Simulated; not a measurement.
BaZrO3:
```
CELL_PARAMETERS angstrom
     -2.97274     2.97274     4.20599
      2.97274    -2.97274     4.20599
      2.97274     2.97274    -4.20599
ATOMIC_POSITIONS crystal
  Ba 0.75000 0.25000 0.50000
  Ba 0.25000 0.75000 0.50000
  Zr 0.00000 0.00000 0.00000
  Zr 0.50000 0.50000 0.00000
  O  0.75000 0.75000 0.00000
  O  0.25000 0.25000 0.00000
  O  0.24285 0.74285 0.98571
  O  0.75715 0.25715 0.01429
  O  0.74285 0.75715 0.50000
  O  0.25715 0.24285 0.50000
```

Relaxed with r²SCAN.

Problem. Map the electron localisation function on the plane through (0.750, 0.250, 0.500) spanned by u = [0, 0, 1] and v = [1, -1, 0] in lattice vectors, from r²SCAN (plane waves, PAW).

Solution. x is the fraction of u, y of v (the angle between them is 90°; rows are the nearest grid lines); atoms in the plane: Ba at (0.00, 0.00), Ba at (0.00, 0.50), Zr at (0.50, 0.25), Zr at (0.50, 0.75), O at (0.49, 0.50), O at (0.51, 0.00).
```
|0028997201689852479972017997200|
|2479996101579998899862015999742|
|8999984001367899998741003899998|
|9987410000001122211000000147999|
|2110000000036899986300000000122|
|0000000000279842489720000000000|
|0000000000389720279830000000000|
|0000000000168987898610000000000|
|7653100000002456542000000012567|
|9999851000234555544210001589999|
|8999983001478999987631004899998|
|0038996102789865789851027998300|
|0038996102789865789851027998300|
|8999983001478999987631004899998|
|9999851000234555544210001589999|
|7653100000002456542000000012567|
|0000000000168987898610000000000|
|0000000000389720279830000000000|
|0000000000279842489720000000000|
|2110000000036899986300000000122|
|9987410000001122211000000147999|
|8999984001367899998741003899998|
|2479996101579998899862015999742|
|0028997201689852479972017997200|
```
Scale: ten equal steps from -0.001 (start of '0') to 0.886 (end of '9'), in the order '0123456789'; x runs from 0.000 to 1.00, y from 0.000 (bottom) to 1.00 (top).

The density is the valence pseudo-density with augmentation charge, so density and ELF within about 1 Å of a nucleus are not all-electron values.

Space group I4/mcm (nearly cubic perovskite). The cell lies within 0.15 Å of space group Pm-3m (cubic perovskite), so the lower symmetry may be a remainder of the relaxation. Symmetry was held in the r²SCAN relaxation. The run is not spin-polarised. Scalar-relativistic: spin–orbit coupling is off unless named, which matters more the heavier the elements.

Potentials: the later of the program's two PAW sets.
